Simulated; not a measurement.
Mg2Si (antifluorite type, space group Fm-3m)

```yaml
crystal:
  lattice:
    - [0.00000, 3.16274, 3.16274]
    - [3.16274, 0.00000, 3.16274]
    - [3.16274, 3.16274, 0.00000]
  atoms:
    - { symbol: Si, position: [0.00000, 0.00000, 0.00000] }
    - { symbol: Mg, position: [0.25000, 0.25000, 0.25000] }
    - { symbol: Mg, position: [0.75000, 0.75000, 0.75000] }
```

In each cell atom 2 (Mg, nearest neighbour Si at 2.739 Å; its periodic images, 4.5 Å or more away, move with it) moves by s·(-0.577, 0.577, 0.577) (towards the nearest neighbour), the rest being held.

Computed with PBEsol (plane waves to 420 eV, PAW, scalar-relativistic). k mesh 10×10×10 (Γ-centred), Fermi-Dirac smearing 0.05 eV. E stands for the smeared free energy. Compression counts positive. As the smearing reaches across the gap at some points, energies and forces of such displacements shift with the k mesh and the smearing. Mg2Si was relaxed with its symmetry unable to fall. The PAW data are the program's earlier set. ΔE is measured from the undisplaced structure.

```tsv
s (Å)	P (GPa)	ΔE (meV/cell)
-0.820	[?]	785
-0.656	3.1	571
-0.492	2.0	363
-0.328	1.0	182
-0.164	0.3	51
0.000	0.0	0
0.164	0.4	65
0.328	[?]	297
0.492	[?]	773
0.656	[?]	1615
0.820	15.0	3020
```

### Question
What belongs in the gaps?

### Answer

- -0.820, P (GPa): 4.1
- 0.328, P (GPa): 1.7
- 0.492, P (GPa): 4.3
- 0.656, P (GPa): 8.6

(A displaced cell: forces are minus the slopes of the energy, force constants its curvatures, and phonons follow from these.)
